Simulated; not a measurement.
Al2Pt (fluorite or antifluorite type, space group No. 225) is relaxed with the unnamed program at the PBE level (PAW). What lattice parameters of the conventional cell result?

a = 5.946 Å.

Space group Fm-3m (fluorite or antifluorite type). The cell was relaxed with PBE under the symmetry of its start. No spin polarisation was allowed. Spin–orbit coupling is left out wherever it is not named.

Potentials: the later of the program's two PAW sets.
